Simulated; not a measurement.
BeS (rock salt, Fm-3m) at seven volumes, PBEsol (plane waves, PAW), scaled uniformly. One row is withheld.

```csv
V (Å³/atom),P (GPa)
10.997,12.85
11.359,?
11.722,3.69
12.084,0.01
12.447,-3.17
12.809,-5.93
13.172,-8.31
```

**Question.** Fit the shown pressures and predict the withheld one.

**Answer.** Third-order Birch–Murnaghan: P = (3/2)B₀(x^(7/2) − x^(5/2))[1 + (3/4)(B′ − 4)(x − 1)] with x = (V₀/V)^(2/3). Least squares on the six rows gives V₀ = 12.086 Å³/atom, B₀ = 113.8 GPa, B′ = 3.81. At V = 11.359, x = 1.0422 and P = 7.94 GPa. The run itself gave 7.93 GPa.

The start of the workflow was typed in or built on a structure type; neither database checked (COD, Materials Project) lists it. COD files the formula under space group No. 216. Whether it is the stable phase at ambient conditions was not checked. The PBEsol relaxation kept the symmetry of its start. At this level the phase is dynamically unstable (imaginary phonons).

Potentials: the earlier of the program's two PAW sets. The files were generated under PBE; for other functionals the program regenerates the frozen cores, and for LDA and PBEsol the local potential too.
